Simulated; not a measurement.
**TiTl₂I₆O₁₈: gradients before and after relaxing the atoms**

Start: a refined structure from the COD.

Space group R-3:H (No. 148); a = 11.4167, c = 11.3953 Å, γ = 120.00°.

| site | Wyckoff | site symmetry | x | y | z |
| --- | --- | --- | --- | --- | --- |
| Ti | 3b | -3. | 0.0000 | 0.0000 | 0.5000 |
| Tl | 6c | 3. | 0.0000 | 0.0000 | 0.8361 |
| I | 18f | 1 | 0.3144 | 0.0522 | 0.3913 |
| O10 | 18f | 1 | 0.1530 | 0.0568 | 0.3967 |
| O16 | 18f | 1 | 0.3791 | 0.1421 | 0.5287 |
| O22 | 18f | 1 | 0.3954 | 0.1867 | 0.2868 |

One atom of each set is listed; the run and its k-mesh use a cell of 27 atoms with edges of 7.61, 7.61, 7.61 Å.

The numbers come from a DFT calculation (PBE, plane waves and PAW, scalar-relativistic, 420 eV cutoff, Γ-centred 3×3×3 k-points, Fermi–Dirac smearing 0.02 eV).

The largest force at the start is 1.2 eV/Å. Relaxing the ions at fixed cell moves them by 0.057 Å at most (atom 2, Tl) and 0.043 Å rms.

```tsv
site	moved (Å)	first shell before	first shell after	V_zz before (10²¹ V/m²)	η before
Ti	0.000	6 O at 1.93 Å	6 O at 1.96 Å	-0.35	0.00
Tl	0.057	9 O at 2.92–3.06 Å	9 O at 2.94–3.00 Å	5.03	0.00
I	0.040	3 O at 1.79–1.87 Å	3 O at 1.83–1.89 Å	-53.4	0.35
O10	0.034	1 I at 1.87 Å, 1 Ti at 1.93 Å, angle 139°	1 I at 1.89 Å, 1 Ti at 1.96 Å, angle 137°	12.16	0.10
O16	0.048	1 I at 1.81 Å	1 I at 1.84 Å	13.15	0.09
O22	0.046	1 I at 1.79 Å	1 I at 1.83 Å	14.40	0.16
```

Question: How do the gradients change?

Answer: 

```tsv
site	V_zz after	η after	change of V_zz
Ti	-0.81	0.00	-0.46
Tl	3.14	0.00	-1.89
I	-51.1	0.32	+2.30
O10	12.41	0.10	+0.25
O16	13.58	0.13	+0.43
O22	15.38	0.19	+0.98
```

The largest change of V_zz is on I, from -53.4 to -51.1. In per cent, |V_zz| changes by -38 on Tl, -4 on I, +2 to +7 on O (all sites that start above 0.5).

Spin–orbit coupling is left out, which by the program's warning shifts gradients at and beside heavy atoms such as Tl by some per cent, and by up to a factor of two.

Run times: of two timed runs behind this (inputs of 27 atoms), the shorter took 54 s of wall time and the longer 2.5 min, on 2 threads of Arm Neoverse N1. Launch command: `dft run input.yaml --threads 2 --pin off --max-ram 5120MiB --backend cpu --events-out ev --progress --plain --runs-dir out`. The hosts were shared, so the times are rough. The program was a development build.
